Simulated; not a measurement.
BaHfO3 (cubic perovskite)

```xyz
5
Lattice="4.2062 0.0000 0.0000 0.0000 4.2062 0.0000 0.0000 0.0000 4.2062" Properties=species:S:1:pos:R:3 pbc="T T T"
Ba     2.1031     2.1031     2.1031
Hf     0.0000     0.0000     0.0000
O      0.0000     2.1031     0.0000
O      2.1031     0.0000     0.0000
O      0.0000     0.0000     2.1031
```

The slice is a {110} plane (indices of the conventional cell) through the point (0.500, 0.000, 0.000) (fractional), spanned by u = [100] and v = [011] in vectors of this cell: u (4.21 Å) and v (5.95 Å, at 90° to u). It covers one period; positions are fractions (u, v).

Calculation: PBE (plane waves to 420 eV, PAW, scalar-relativistic). k mesh 8×8×8. These are valence fields of a PAW run, semicore shells included where kept as valence: close to a nucleus they are smooth pseudo fields. BaHfO3 is run without spin polarisation. BaHfO3 was relaxed with its symmetry unable to fall. Spin-orbit coupling is left out, though Hf is heavy. The relaxation of BaHfO3 began in P4mm and ended in this group.

**Question.** Around which element is the density of the highest valence band (whole band, smooth part) largest on this plane?

**Answer.** O. Mean over a disc round each atom, of radius 0.45 times the shortest bond: O 0.108, Hf 0.005, Ba 0.003 e/Å³.

**Question.** Around which element is the density of the lowest conduction band (whole band as if filled, smooth part) largest on this plane?

**Answer.** Hf. Mean over a disc round each atom, of radius 0.45 times the shortest bond: Hf 0.131, O 0.020, Ba 0.010 e/Å³.

**Question.** What is the ELF at the density minimum of the shortest Hf–O line in this plane (2.10 Å)?

**Answer.** 0.27.

**Question.** Predict the map of the density of the lowest conduction band (whole band as if filled, smooth part) on the slice.

**Answer.** 
```
|1111000000113344111144331100000011|
|1111000011338899666699883311000011|
|0000000011337799888899773311000000|
|0000000011224455444455442211000000|
|0000000011112222222222221111000000|
|0000000011111111111111111111000000|
|0000000000000000000000000000000000|
|0000000000000000000000000000000000|
|0000000000000000000000000000000000|
|0000000000000000000000000000000000|
|0000000000000000000000000000000000|
|0000000000000000000000000000000000|
|0000000000000000000000000000000000|
|0000000000000000000000000000000000|
|0000000000000000000000000000000000|
|0000000000000000000000000000000000|
|0000000000000000000000000000000000|
|0000000011111111111111111111000000|
|0000000011112222222222221111000000|
|0000000011224455444455442211000000|
|0000000011337799888899773311000000|
|1111000011338899666699883311000011|
|1111000000113344111144331100000011|
|0000000000000000000000000000000000|
```
Scale: ten equal steps from 0.000 (start of '0') to 0.269 (end of '9'), in the order '0123456789'. Values: density of the lowest conduction band (whole band as if filled, smooth part) in e/Å³. The map has 17 points along u (two characters each, u = 0 at the left) and 24 along v (v = 0 in the bottom row).
